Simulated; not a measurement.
**Polymorphs and borrowed structures of PbHfO3**

PbHfO3 was placed in 4 structures, taken from a database of computed structures, borrowed from other compounds or built from prototypes, and relaxed with PBEsol and then r2SCAN+rVV10, symmetry kept. Energies are static, from a final single point; gaps are the least over its mesh and special points. Computed values for non-magnetic cells; some structures come from databases, others from prototypes and may be hypothetical.

```json
{"start": "database cell Pm-3m (5 atoms)", "ends in": "Pm-3m", "volume (Å³/atom)": "13.99", "energy, r2SCAN+rVV10 (meV/atom)": "0", "gap, r2SCAN+rVV10 (eV)": "2.87", "shaken (PBEsol)": "falls 40 meV"}
{"start": "cubic perovskite", "ends in": "Pm-3m", "volume (Å³/atom)": "13.99", "energy, r2SCAN+rVV10 (meV/atom)": "0", "gap, r2SCAN+rVV10 (eV)": "2.87", "shaken (PBEsol)": "falls 43 meV"}
{"start": "NaFeF3 type (No. 63)", "ends in": "Cmcm", "volume (Å³/atom)": "13.15", "energy, r2SCAN+rVV10 (meV/atom)": "270", "gap, r2SCAN+rVV10 (eV)": "0.88", "shaken (PBEsol)": "not tested"}
{"start": "CsInF3 type (No. 225)", "ends in": "Pm-3m", "volume (Å³/atom)": "14.83", "energy, r2SCAN+rVV10 (meV/atom)": "2337", "gap, r2SCAN+rVV10 (eV)": "metal", "shaken (PBEsol)": "not tested"}
```
Energies count from the lowest cell; the last column tells what a randomly displaced small cell does when relaxed without symmetry, which tests only the distortions that fit it.

Of the symmetric cells the lowest is the one started from cubic perovskite, which ends in Pm-3m (No. 221), 270 meV an atom below the next (NaFeF3 type (No. 63)). With PBEsol alone and the shaken cells counted, the lowest of the cells computed is the shaken one from cubic perovskite (R3c), about 43 meV an atom below the lowest symmetric cell, that from cubic perovskite. Other structures, not tried here, could lie lower.

The start from database cell Pm-3m (5 atoms) relaxes into the same structure as cubic perovskite. The cells shaken are PBEsol's, whose volumes can differ from those tabled by ten per cent. The falls are PBEsol's, in meV an atom on the shaken cell's own mesh; a cell that falls isn't a minimum, and its place in the table may change once it distorts.

The cells in order of energy (the first three):
- cubic perovskite: Pm-3m, 13.99 Å³ an atom. Pb is surrounded by 12 O at 2.91 Å; Hf is surrounded by 6 O at 2.06 Å; O is surrounded by 2 Hf at 2.06 Å and 4 Pb at 2.91 Å.
- NaFeF3 type (No. 63): Cmcm, 13.15 Å³ an atom. Hf has 8 O at 2.09–2.51 Å; Pb has 6 O at 2.38–2.61 Å and 2 Pb at 3.06 Å; O has 2 Hf at 2.09 Å and 2 Pb at 2.38 Å; O has 3 Hf at 2.20–2.51 Å and 2 Pb at 2.61 Å.
- CsInF3 type (No. 225): Pm-3m, 14.83 Å³ an atom. Around Hf lie 12 O at 2.97 Å; around Pb lie 6 O at 2.10 Å; around O lie 2 Pb at 2.10 Å and 4 Hf at 2.97 Å.

The lowest symmetric cell:
```
CELL_PARAMETERS angstrom
4.12033 0.00000 0.00000
0.00000 4.12033 0.00000
0.00000 0.00000 4.12033
ATOMIC_POSITIONS crystal
Pb 0.00000 0.00000 0.00000
Hf 0.50000 0.50000 0.50000
O 0.50000 0.50000 0.00000
O 0.50000 0.00000 0.50000
O 0.00000 0.50000 0.50000
```

Spin-orbit coupling is left out; in compounds of Pb, Bi, Tl or Hg it can lower a gap by up to about 1 eV, split its edges or invert the bands.

Wall time of the runs: r2SCAN+rVV10 single point (4 runs, 5 to 10 atoms), 7.3 to 49 s each on 2 to 4 threads; r2SCAN+rVV10 relaxation (4 runs, 5 to 10 atoms), 15 s to 2 min each on 2 to 4 threads; PBEsol relaxation (6 runs, 5 to 20 atoms), 6.3 s to 1.9 min each on 2 to 4 threads, plus one NVIDIA H100 GPU for one of the runs. They ran on 2 to 4 threads of various AMD EPYC and Arm Neoverse processors, plus one NVIDIA H100 GPU for one of the runs. Launch command of the longest: `dft run input.yaml --threads 4 --pin off --max-ram 4608MiB --backend cpu --events-out ev --progress --plain --runs-dir out`. The times give a sense of scale, and aren't a controlled comparison. The hosts were shared, so the times are rough. The program was a development build.
